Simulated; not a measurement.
GaAs (zinc blende, F-43m) under volume change, PBE (plane waves, PAW), scaled uniformly.

```
V (Å³/atom)  E − E(relaxed) (meV/atom)  P (GPa)  gap on the k-mesh (eV)
-----------  -------------------------  -------  ----------------------
21.569                            43.7     7.18                    0.87
22.280                            18.3     4.37                    0.62
22.991                             4.3     2.00                    0.39
23.703                             0.0     0.00                    0.16
24.414                             3.8    -1.60                    0.00
25.125                            14.1    -3.02                    0.00
25.836                            30.2    -4.21                    0.00
```

Task: What does a third-order Birch–Murnaghan fit give for V₀, B₀ and B′?

Result: V₀ = 23.71 Å³/atom, B₀ = 60.2 GPa, B′ = 4.8.

The PBE relaxation kept the symmetry of its start. Scalar-relativistic: spin–orbit coupling is off unless named, which matters more the heavier the elements.

Potentials: the earlier of the program's two PAW sets.
